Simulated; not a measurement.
AlCo (CsCl type, Pm-3m) at seven volumes, DFT-LDA with PAW potentials, scaled uniformly. One row is withheld.

```
V (Å³/atom)  P (GPa)
-----------  -------
9.920          23.92
10.247             ?
10.574          6.72
10.901         -0.02
11.228         -5.78
11.555        -10.69
11.882        -14.88
```

Problem. Fit the shown pressures and predict the withheld one.

Solution. Third-order Birch–Murnaghan: P = (3/2)B₀(x^(7/2) − x^(5/2))[1 + (3/4)(B′ − 4)(x − 1)] with x = (V₀/V)^(2/3). Least squares on the six rows gives V₀ = 10.900 Å³/atom, B₀ = 207.4 GPa, B′ = 4.29. At V = 10.247, x = 1.0420 and P = 14.63 GPa. The run itself gave 14.63 GPa.

Symmetry was held in the LDA relaxation. The run is not spin-polarised.

Potentials: the earlier of the program's two PAW sets. The files were generated under PBE; for other functionals the program regenerates the frozen cores, and for LDA and PBEsol the local potential too.
